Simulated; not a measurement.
# PaFe (CsCl-type structure)

The computed numbers are results of PBE, scalar-relativistic (collinear spin) in a plane-wave PAW code at 420 eV, 10×10×10 k-mesh, Gaussian smearing of 0.05 eV. The datasets are the program's generated set soft_2.

```cif
data_structure
_symmetry_space_group_name_H-M 'Pm-3m'
_symmetry_Int_Tables_number 221
_cell_length_a 3.3160
_cell_length_b 3.3160
_cell_length_c 3.3160
_cell_angle_alpha 90.000
_cell_angle_beta 90.000
_cell_angle_gamma 90.000
_cell_volume 36.46
loop_
_atom_site_label
_atom_site_type_symbol
_atom_site_symmetry_multiplicity
_atom_site_Wyckoff_symbol
_atom_site_fract_x
_atom_site_fract_y
_atom_site_fract_z
_atom_site_occupancy
Pa1 Pa 1 a 0.00000 0.00000 0.00000 1
Fe1 Fe 1 b 0.50000 0.50000 0.50000 1
```

This is a trial structure made by placing the elements on a prototype's sites, so it needn't be the stable form.

Magnetic state: ferrimagnetic, site spin moments Pa -0.40; Fe 0.87 μB.

Task: Which orbitals carry the states at the Fermi level, and how many states are there?

Result: Within 0.1 eV of it: Pa 5f 48 %, Fe 3d 25 %, Pa 6d 22 % (shares among the projected shells; no valence p shell of Pa is among them; no valence p shell of Fe is among them). The density of states at the Fermi level is about 3.3 states/eV per cell, averaged over 0.3 eV.

Density of states (tetrahedra, averaged over 0.5 eV; states/eV per cell of 2 atoms; energy in eV from the Fermi level):

| E (eV) | DOS |
| --- | --- |
| -6.10 | 0.0 |
| -5.60 | 0.1 |
| -5.10 | 0.1 |
| -4.60 | 0.4 |
| -4.10 | 0.8 |
| -3.60 | 1.8 |
| -3.10 | 2.5 |
| -2.60 | 3.4 |
| -2.10 | 2.6 |
| -1.60 | 4.0 |
| -1.10 | 5.5 |
| -0.60 | 2.8 |
| -0.10 | 3.0 |
| 0.40 | 4.5 |
| 0.90 | 4.9 |
| 1.40 | 9.6 |
| 1.90 | 7.8 |
| 2.40 | 4.6 |
| 2.90 | 1.4 |
| 3.40 | 1.5 |
| 3.90 | 1.7 |

 Scalar-relativistic only: spin–orbit splittings of the heavy atoms' levels are missing. The run wasn't fully tested for a lower electronic state. Site moments are of spin, integrated over atomic spheres. A displaced or strained copy of the relaxed cell lay 1.2 meV/atom lower, so the structure isn't a true minimum at this level, unless the mesh, which matters in a metal, makes it so.

Of two timed runs behind this (inputs of 2 atoms), the shorter needed 20 s of wall time and the longer 29 s, on 2 threads (processor not recorded). For example: PBE single point, 29 s. The program was a development build.
